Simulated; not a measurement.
The cell whose phonons are given is a generated cell of Mo: the first start was made by placing the elements on the sites of a structure type, and the end was not matched to a known phase here, so it may be hypothetical. Known forms of Mo include space group No. 229.

Phonons of a relaxed structure of Mo by density-functional perturbation theory (low response-accuracy setting, no LO–TO term) at Γ and zone-boundary points with q components 0 or ½ of the primitive reciprocal vectors. Method: PBEsol (plane waves to 420 eV, PAW, scalar-relativistic). Γ-centred k-mesh 12×12×18, Fermi–Dirac smearing 0.05 eV. The values are rounded to 5 cm⁻¹; in metals and narrow-gap cells they move by 10 % and more with mesh and smearing.

```
Mo
1.0
    5.16327     0.00000     0.00000
   -2.58164     4.47152     0.00000
    0.00000     0.00000     2.53130
Mo
3
Direct
  0.50000   0.00000   0.50000
  0.50000   0.50000   0.50000
  0.00000   0.50000   0.50000
```

Space group P6/mmm (No. 191).

**Question.** Are there soft modes? Where, and how strong?

**Answer.** It is dynamically unstable: imaginary modes at Γ (135i cm⁻¹), M (½, 0, 0) (140i cm⁻¹), A (0, 0, ½) (185i cm⁻¹), L (½, 0, ½) (140i cm⁻¹).

**Question.** Give the phonon wavenumbers.

**Answer.** 
| q | wavenumbers (cm⁻¹; i marks imaginary) |
|---|---|
| Γ | 135i (×2), 70i, 0 (×3), 190 (×2), 265 |
| M (½, 0, 0) | 140i, 130i, 90i, 60i, 115, 120, 125, 190, 215 |
| A (0, 0, ½) | 185i, 125i (×2), 135 (×2), 230, 245, 265 (×2) |
| L (½, 0, ½) | 140i, 30, 35, 85, 185, 205, 220, 235, 245 |

**Question.** The atoms are displaced along the most unstable mode at A (0, 0, ½) (largest move 0.15 Å) and cell and atoms are relaxed. What results?

**Answer.** The pattern moves Mo by 1.00 (largest amplitude of each element, relative to the largest of all) and lowers the symmetry to P6₃/mcm (No. 193) in a cell of 6 atoms. On relaxation it does not go back: it reaches P6₃/mcm (No. 193), 1.06 eV/atom below the parent; volume -19.6 %.

```cif
data_Mo6
_chemical_formula_sum 'Mo6'
_space_group_name_H-M_alt 'P63/mcm'
_space_group_IT_number 193
_space_group_name_Hall '-P 6c 2'
_cell_length_a 5.04599
_cell_length_b 5.04599
_cell_length_c 4.26377
_cell_angle_alpha 90.000
_cell_angle_beta 90.000
_cell_angle_gamma 120.000
loop_
_atom_site_label
_atom_site_type_symbol
_atom_site_symmetry_multiplicity
_atom_site_Wyckoff_symbol
_atom_site_fract_x
_atom_site_fract_y
_atom_site_fract_z
_atom_site_occupancy
Mo1 Mo 6 g 0.35136 0.35136 0.75000 1
```

No spin polarisation in the result.
